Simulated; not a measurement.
SiNiMo and its competing phases

These are results of an electronic-structure code, DFT PBE, scalar-relativistic, plane waves, PAW, not measurements. Settings: cutoff 420 eV, Γ-centred meshes spaced at most about 0.3 Å⁻¹, and about 0.25 Å⁻¹ or finer for metals (2π included), Gaussian smearing. No spin polarisation.

Energies over the elements count from the elements' standard structures at the same level, with no fitted energy shifts.

All energies are static (0 K, no zero-point motion).

The competitors are the elements and 14 reference phases of this chemical system (from databases or known types, among them Si2Mo, Si2Mo3, Si2Ni, Si2Ni3, Si3Mo5, Si3Ni, SiMo, SiMo3), relaxed at the same level; some compounds that the Crystallography Open Database lists (Si12Ni31) aren't among them, so the margin is a lower bound.

The candidate was reached from: random cell.

```yaml
crystal:
  lattice:
    - [4.37681, 0.00000, 0.00000]
    - [-2.18840, 3.79043, 0.00000]
    - [0.00000, 0.00000, 5.02631]
  atoms:
    - { symbol: Si, position: [0.33333, 0.66667, 0.00000] }
    - { symbol: Si, position: [0.66667, 0.33333, 0.00000] }
    - { symbol: Ni, position: [0.00000, 0.00000, 0.75148] }
    - { symbol: Ni, position: [0.00000, 0.00000, 0.24852] }
    - { symbol: Mo, position: [0.33333, 0.66667, 0.50000] }
    - { symbol: Mo, position: [0.66667, 0.33333, 0.50000] }
```

**Question.** Is it stable, and against what?

**Answer.** Not stable. Its formation energy is 0.270 eV/atom. The lowest competing mixture at this composition is this:

```json
{"phase": "SiMo3", "space group": "Pm-3n (No. 223)", "source": "Materials Project", "share of atoms": "0.1667", "ΔE_f (eV/atom)": "-0.317"}
{"phase": "Si3Mo5", "space group": "I4/mcm (No. 140)", "source": "COD", "share of atoms": "0.3333", "ΔE_f (eV/atom)": "-0.398"}
{"phase": "SiNi2", "space group": "Pnma (No. 62)", "source": "COD", "share of atoms": "0.5000", "ΔE_f (eV/atom)": "-0.547"}
```

The mixture lies at -0.459 eV/atom, and the candidate lies at least 0.73 eV/atom above it. The candidate matches no cell in the subsets of the Crystallography Open Database and the Materials Project at hand. The margin is far too high for a likely synthesis. It holds Si–Si nets (shortest 2.53 Å).
